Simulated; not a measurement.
Crystals of one structure type (rock salt), relaxed and computed with plane-wave PAW LDA.

| crystal | a (Å) | ΔH_f (eV/atom) | K_Hill (GPa) | Θ_D (K) | G_Hill (GPa) | B₀ by P(V) fit (GPa) |
|---|---|---|---|---|---|---|
| TiC | 4.261 | -0.93 | 282 | 958 | 198 | 282 |
| HfC | … | … | … | … | … | … |
| TaC | 4.414 | -0.69 | 359 | 600 | 241 | 359 |
| WC | 4.323 | 0.20 | 406 | 524 | 187 | 405 |

Question: What belongs in the gaps?

Answer: 
- HfC, a (Å): 4.572
- HfC, ΔH_f (eV/atom): -1.01
- HfC, K_Hill (GPa): 262
- HfC, Θ_D (K): 556
- HfC, G_Hill (GPa): 198
- HfC, B₀ by P(V) fit (GPa): 261

Not the usual ambient phase: WC, rock salt. All cells were relaxed under the symmetry of their starts (and spin orders); stability against distortions was not tested throughout. Named crystals with no word on spin ran without spin polarisation. Scalar-relativistic: spin–orbit coupling is off unless named, which matters more the heavier the elements.

Potentials: the earlier of the program's two PAW sets. The files were generated under PBE; for other functionals the program regenerates the frozen cores, and for LDA and PBEsol the local potential too.

Formation energies count from the lowest solids of the elements computed at the same level, not from gases.
